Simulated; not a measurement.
Li2S:
```yaml
crystal:
  lattice:
    - [0.00000, 2.82723, 2.82723]
    - [2.82723, 0.00000, 2.82723]
    - [2.82723, 2.82723, 0.00000]
  atoms:
    - { symbol: Li, position: [0.25000, 0.25000, 0.25000] }
    - { symbol: Li, position: [0.75000, 0.75000, 0.75000] }
    - { symbol: S, position: [0.00000, 0.00000, 0.00000] }
```

Relaxed with PBEsol. Special points in fractions of this cell's reciprocal vectors: Γ (0.000, 0.000, 0.000); X (0.500, 0.000, 0.500); U (0.625, 0.250, 0.625); K (0.375, 0.375, 0.750); L (0.500, 0.500, 0.500); W (0.500, 0.250, 0.750).

### Question
List the band energies nearest the valence-band maximum at these points for plane-wave PAW PBEsol.

### Answer
In eV from the valence-band maximum; about four levels below and three above (degenerate sets whole), none deeper than 8.9 eV; points with the same levels are listed once.

```json
[
 {"k": "Γ", "below": "0.00 0.00 0.00", "above": "4.21 6.14 6.14 6.14"},
 {"k": "X", "below": "-2.24 -1.49 -1.49", "above": "3.20 7.05 11.14 11.14"},
 {"k": "U", "below": "-2.17 -2.04 -1.21", "above": "4.45 8.02 9.48"},
 {"k": "L", "below": "-3.00 -0.53 -0.53", "above": "6.09 6.47 6.47"},
 {"k": "W", "below": "-1.90 -1.90 -1.86", "above": "5.36 7.24 8.88 8.88"}
]
```

Space group Fm-3m (anti-fluorite). Symmetry was held in the PBEsol relaxation.

Potentials: the later of the program's two PAW sets.
